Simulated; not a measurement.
SiO$_{2}$:
```cif
data_O4Si2
_chemical_formula_sum 'Si2 O4'
_space_group_name_H-M_alt 'P42/mnm'
_space_group_IT_number 136
_space_group_name_Hall '-P 4n 2n'
_cell_length_a 4.15495
_cell_length_b 4.15495
_cell_length_c 2.66142
_cell_angle_alpha 90.000
_cell_angle_beta 90.000
_cell_angle_gamma 90.000
loop_
_atom_site_label
_atom_site_type_symbol
_atom_site_symmetry_multiplicity
_atom_site_Wyckoff_symbol
_atom_site_fract_x
_atom_site_fract_y
_atom_site_fract_z
_atom_site_occupancy
Si1 Si 2 a 0.00000 0.00000 0.00000 1
O1 O 4 f 0.30559 0.30559 0.00000 1
```

Relaxed at zero pressure with the unnamed program at the LDA level (PAW).

Q: The volume is lowered by 6 % and shape and atoms relax at that volume. What pressure results, and how do the axes share the change?

A: 22.1 GPa; a -2.3 %, b -2.3 %, c -1.4 %; the energy rises by 30 meV/atom.

Q: The gap sampled on the k-mesh is 5.81 eV before. And after?

A: 6.56 eV.

Q: Give the new structure.

A: 
Space group P4₂/mnm (No. 136); a = 4.0576 Å, b = 4.0576 Å, c = 2.6233 Å, α = 90.00°, β = 90.00°, γ = 90.00°

```tsv
atom	site	symmetry	x	y	z
Si	2a	m.mm	0.0000	0.0000	0.0000
O	4f	m.2m	0.3036	0.3036	0.0000
```

The phase is kept; no other phase was compared at this pressure.

Space group P4_2/mnm (rutile). This is a known high-pressure phase of the composition, computed here at zero pressure and temperature. The LDA relaxation kept the symmetry of its start; phonons on a q-mesh show no instability.

Potentials: the later of the program's two PAW sets.
